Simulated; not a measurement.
**PdPt and its competing phases**

Method: DFT PBE, scalar-relativistic, plane waves, PAW. Settings: cutoff 420 eV, Γ-centred meshes spaced at most about 0.3 Å⁻¹, and about 0.25 Å⁻¹ or finer for metals (2π included), Gaussian smearing. No spin polarisation.

Formation energies are uncorrected and refer to the elements' standard structures at the same level.

These are static total energies at zero pressure. These runs have no spin–orbit coupling, which can matter for Pt.

The competitors are the elements and 2 reference phases of this chemical system (from databases or known types: PdPt, PdPt3), relaxed at the same level; other known phases may be missing.

The candidate was reached from: random cell.

```
CELL_PARAMETERS angstrom
2.68951 0.00000 0.00000
-1.34476 2.32919 0.00000
0.00000 0.00000 5.33468
ATOMIC_POSITIONS crystal
Pd 0.00000 0.00000 0.00000
Pt 0.00000 0.00000 0.50000
```

Task: Is it stable, and against what?

Result: Not the lowest form: another structure of the same formula lies lower. Its formation energy is 0.182 eV/atom. The lowest competing phase at this composition is this:

| phase | space group | source | share of atoms | ΔE_f (eV/atom) |
| --- | --- | --- | --- | --- |
| PdPt | R-3m (No. 166) | Materials Project | 1.0000 | -0.034 |

The candidate lies 0.22 eV/atom above this phase. The candidate matches no cell in the subsets of the Crystallography Open Database and the Materials Project at hand. The margin is far too high for a likely synthesis.
